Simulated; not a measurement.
Nb3Sn (A15 (Cr3Si type)), relaxed with PBE (plane waves, PAW): a = b = c = 5.3188 Å, α = β = γ = 90.00°.

| Quantity | Value |
|---|---|
| ΔH_f (eV/atom) | -0.17 |
| B₀ by P(V) fit (GPa) | 162 |

Question: The same phase is relaxed and computed with PBEsol in the same code. What are the cell and these values now?

Answer: a = b = c = 5.2583 Å, α = β = γ = 90.00°.

- ΔH_f (eV/atom): -0.21
- B₀ by P(V) fit (GPa): 176

All cells were relaxed under the symmetry of their starts (and spin orders); stability against distortions was not tested throughout. Rows with no word on spin ran without spin polarisation. Spin–orbit coupling is left out wherever it is not named.

Potentials: the earlier of the program's two PAW sets. The files were generated under PBE; for other functionals the program regenerates the frozen cores, and for LDA and PBEsol the local potential too.

The program is a plane-wave DFT code.

Formation energies count from the lowest solids of the elements computed at the same level, not from gases.
